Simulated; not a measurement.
Ni3Sn:
```
CELL_PARAMETERS angstrom
      3.67719     0.00000     0.00000
      0.00000     3.67719     0.00000
      0.00000     0.00000     3.67719
ATOMIC_POSITIONS crystal
  Ni 0.00000 0.50000 0.50000
  Ni 0.50000 0.00000 0.50000
  Ni 0.50000 0.50000 0.00000
  Sn 0.00000 0.00000 0.00000
```

Relaxed with PBEsol. Special points in fractions of this cell's reciprocal vectors: Γ (0.000, 0.000, 0.000); X (0.000, 0.500, 0.000); M (0.500, 0.500, 0.000); R (0.500, 0.500, 0.500).

Question: List the band energies nearest the Fermi level at these points for the unnamed program at the PBEsol with spin–orbit coupling level (PAW).

Answer: In eV from the Fermi level; about four levels below and three above (degenerate sets whole), none deeper than 8.9 eV; points with the same levels are listed once.

| k | below | above |
|---|---|---|
| Γ | -0.30 -0.30 -0.05 -0.05 | 0.04 0.04 0.04 0.04 |
| X | -1.04 -1.04 -0.48 -0.48 | 0.01 0.01 3.78 3.78 |
| M | -0.81 -0.81 -0.74 -0.74 | 0.57 0.57 0.57 0.57 |
| R | -0.18 -0.18 -0.18 -0.18 | 1.37 1.37 3.62 3.62 |

Space group Pm-3m (Cu3Au type). The workflow started from an entry of the Crystallography Open Database (COD), which files this formula under 3 space groups. Its standing as an ambient phase is unchecked. Symmetry was held in the PBEsol relaxation; its stability against distortions is not shown here. The workflow began spin-polarised and lost its moments.

Potentials: the later of the program's two PAW sets.
